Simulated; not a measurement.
A run. Input:

Input:
```yaml
crystal:
  lattice:
    - [3.3583293551, 0.0, 0.0]
    - [-1.6791646775, 2.9083985358, 0.0]
    - [0.0, 0.0, 5.556179138]
  atoms:
    - { symbol: B, position: [0.6666666667, 0.3333333333, 0.9997952237] }
    - { symbol: B, position: [0.3333333333, 0.6666666667, 0.4997952237] }
    - { symbol: As, position: [0.6666666667, 0.3333333333, 0.6254047763] }
    - { symbol: As, position: [0.3333333333, 0.6666666667, 0.1254047763] }
kpoints:
  mp_grid: { grid: [7, 7, 4] }
hamiltonian:
  xc: hse06
  pseudopotentials: { kind: paw }
scf:
  occupations: { method: fixed }
checkpoint: { read: static.run }
output: { bader: true, populations: true }
```

Output (shortened):

```
WARN checkpoint.read: basis.xc_grid differs: saved 2, current 1 (points along each axis for each point of the dense box …
WARN checkpoint.read: where the exact-exchange loop starts from the saved orbitals it accepts no state on its first cycle, because this run solves another …
Pseudopotential: B, paw, valence charge 3
Pseudopotential: As, paw, valence charge 15
Functional definition: HSE06
davidson cushion auto → on  (no smearing: the cushion is to keep the highest requested band from converging to the state above it …
Crystal: 4 atoms, lattice volume = 54.269 Å³
Basis set: ecut = 420 eV, 1099 PW (Γ)
Bands: 22, of which v1, the nominal top of the filled ones, is band 18 counted from 1 (17 counted from 0)
Symmetry: 12 space group operations
Space group: P63mc (ITA 186), of the structure as read, at distance tolerance 3.8e-5 Å
k-points: 24 of 196 (time reversal used)
Exchange kernel: α = 0.2500, screened, ω = 0.2079 Å⁻¹, Wigner–Seitz truncation, v(0) = 1046.5748 eV·Å³, q-mesh 7×7×4, nearest image of the exchange supercell L …
Frozen-core exchange: fock
iter 1 solved again at ethr=2.48e-10 eV; its pass at ethr=1.00e-1 eV (dr2=8.92e-8 eV) is discarded
SCF iter   1: F=—  HF=-10026.939964 eV  |F-HF|=—  |Δ(HF+E_count)|=         —  Δρ=2.32e-5  dr2=2.94e-7  ethr=2.48e-10  ⟨swp⟩=4.8  Hψ=2904  notcnv=0
preconditioner: auto → none
SCF iter   2: F=-10026.939964 eV  HF=-10026.939964 eV  |F-HF|=1.26e-8  |Δ(HF+E_count)|=   1.05e-7  Δρ=9.08e-6  dr2=5.72e-8  ethr=2.48e-10  ⟨swp⟩=3.0  Hψ=1482  notcnv=0
SCF 1 converged in 2 iterations: F = -10026.939964 eV  dr2 = 5.72e-8
hybrid outer 1: dexx = +1.713e-7 eV, tail = 3.01e-6 eV
Crystal: 4 atoms, lattice volume = 54.269 Å³
Exchange kernel: α = 0.2500, screened, ω = 0.2079 Å⁻¹, Wigner–Seitz truncation, v(0) = 1046.5748 eV·Å³, q-mesh 7×7×4, nearest image of the exchange supercell L …
Frozen-core exchange: fock
SCF iter   1: F=—  HF=-10026.939991 eV  |F-HF|=—  |Δ(HF+E_count)|=         —  Δρ=1.19e-5  dr2=1.09e-7  ethr=4.17e-8  ⟨swp⟩=2.0  Hψ=1176  notcnv=0
preconditioner: auto → none
iter 2 solved again at ethr=1.79e-11 eV; its pass at ethr=2.40e-10 eV (dr2=6.46e-9 eV) is discarded
SCF iter   2: F=-10026.939991 eV  HF=-10026.939991 eV  |F-HF|=3.74e-9  |Δ(HF+E_count)|=   2.74e-8  Δρ=3.85e-6  dr2=2.62e-8  ethr=1.79e-11  ⟨swp⟩=2.0  Hψ=2977  notcnv=0
SCF 2 converged in 2 iterations: F = -10026.939991 eV  dr2 = 2.62e-8
hybrid outer 2: dexx = +1.247e-7 eV, tail = 5.59e-8 eV, Δε = 9.02e-4 eV (about 1.56e-4 eV left of the loop's levels)
hybrid SCF converged: 2 outer / 4 inner (+0 warm-up), last move |dexx| = 1.25e-7 eV, tail = 5.59e-8 eV
Stability not checked (fock_operator)
Free energy (F): -10026.939991 eV
Frozen-core exchange: fock
Harris-Foulkes:  -10026.939991 eV  (|F-HF|=3.74e-9)
Internal energy: -10026.939991 eV  (E = F + TS)
E sigma→0 (E₀):  -10026.939991 eV
Fermi energy:    11.068218 eV
--- Per-component energies (eV) ---
  E_band       = -512.470906
  E_kinetic    = 302.395757
  E_local      = -3383.137547  (includes V_loc(G=0)·N_el)
  E_nonlocal   = -1317.479742
  E_hartree    = 1880.610253
  E_xc         = -180.783225
  E_vxc        = -189.593053  (∫ρ·V_xc dr)
  E_exx        = -133.418041  (= α·E_x^exact, valence–valence)
  E_paw        = -3739.133056  (= ΣΔE_a)
  E_vpaw       = 580.961936  (= ΣTr[D̂ρ^β])
  E_aug_tail   = 0.000014  (compensation charges beyond the density's cutoff)
  E_ewald      = -3454.448803
  E_core_change = -1.545601  (= ΣΔE_core)
  E_smearing   =  0.000000  (= −TS)
  E_closure    =  0.000000  (closes the sum)
  Σ components = -10026.939991   (vs F -10026.939991, Δ=1.82e-12)
  [band-id]    e_kinetic+e_local+e_nonlocal+2·e_hartree+e_vxc+2·e_exx+e_vpaw+e_augmentation_tail = -512.468211   (vs E_band -512.470906, Δ=2.69e-3)
--- Band table (eV; the first three rows and the last of 24) ---
  k-point 0: bands = ["-28.5057", "-28.5022", "-28.5003", "-28.5003", "-28.4966", "-28.4966", "-28.4783", "-28.4783", "-28.4732", "-28.4732", "-6.1981", "-3.0550", "1.0616", "8.7673", "8.7673", "10.6860", "11.0682", "11.0682", "14.0804", "14.5964"]
  k-point 1: bands = ["-28.5051", "-28.5027", "-28.4998", "-28.4998", "-28.4972", "-28.4972", "-28.4775", "-28.4775", "-28.4739", "-28.4739", "-5.9190", "-3.8934", "2.4688", "8.6043", "9.0070", "9.0070", "10.5647", "10.5647", "14.2741", "15.0966"]
  k-point 2: bands = ["-28.5039", "-28.5039", "-28.4986", "-28.4986", "-28.4986", "-28.4986", "-28.4756", "-28.4756", "-28.4756", "-28.4756", "-5.1053", "-5.1053", "5.3315", "5.3315", "9.6760", "9.6760", "9.6760", "9.6760", "14.8140", "14.8140"]
  k-point 23: bands = ["-28.5015", "-28.5015", "-28.4939", "-28.4939", "-28.4919", "-28.4919", "-28.4762", "-28.4762", "-28.4736", "-28.4736", "-1.9943", "-1.9943", "1.7257", "1.7257", "4.7196", "4.7196", "7.8723", "7.8723", "14.6477", "14.6477"]
  guard bands above this table: 2 of the run's 22 bands. The solve was not asked for them (output.publish_guard_bands: true or output.eigenvalues …
--- Löwdin populations: 4 sites ---
  site symbol       q [e]
     0      B      3.6076
     1      B      3.6076
     2     As     14.3530
     3     As     14.3530
  spilling = 0.002185 (of n_electrons = 36.000000)
--- Bader charges: 4 sites ---
  site symbol  charge [e]  shift [e]
     0      B      0.1885     0.0155
     1      B      0.1885     0.0155
     2     As     -0.1885     0.0155
     3     As     -0.1885     0.0155
  shift: an alarm, by how much a part of what the PAW files miss would move the charge. Where it is large, compare
  with a run on PAW files of another source; a small one proves nothing
  estimated error of the sums over rays = 5.2e-4 e
```

Cost: roughly 80 core-seconds on shared cores.

Space group P6_3mc (wurtzite). The cell is a constructed one: a structure type filled with these elements; the Crystallography Open Database copy checked does not list it. It is not the phase usual at ambient conditions (space group No. 216). Symmetry was held in the HSE06 relaxation; its stability against distortions is not shown here. Scalar-relativistic: spin–orbit coupling is off unless named, which matters more the heavier the elements.

Potentials: the later of the program's two PAW sets.

The program is a plane-wave DFT code.
